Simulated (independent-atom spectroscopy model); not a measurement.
## Ion backscattering of Nd₂Pd₂Pb

Material: Nd₂Pd₂Pb, density 9.704 g/cm³ (from a DFT-relaxed cell). Simulated ion backscattering from a thin film (Rutherford cross sections with L'Ecuyer screening, mean atomic weights, no energy loss or resonances); ideal resolution, and atoms about as light as the ion give no peak.

Conditions: 0.1 MeV ¹H ions, scattering angle 165°.

| energy (keV) | assignment | relative intensity | kinematic factor | cross section (b/sr) |
| --- | --- | --- | --- | --- |
| 96.3 | Pd | 61.1 | 0.9635 | 261 |
| 97.3 | Nd | 100.0 | 0.9729 | 427 |
| 98.1 | Pb | 87.1 | 0.9811 | 744 |

**Question.** How do the shares of the listed intensity compare with the atomic fractions?

**Answer.** Nd: 40.3 % of the intensity, 40.0 % of the atoms; Pb: 35.1 % of the intensity, 20.0 % of the atoms; Pd: 24.6 % of the intensity, 40.0 % of the atoms. The Rutherford cross section grows roughly as Z².
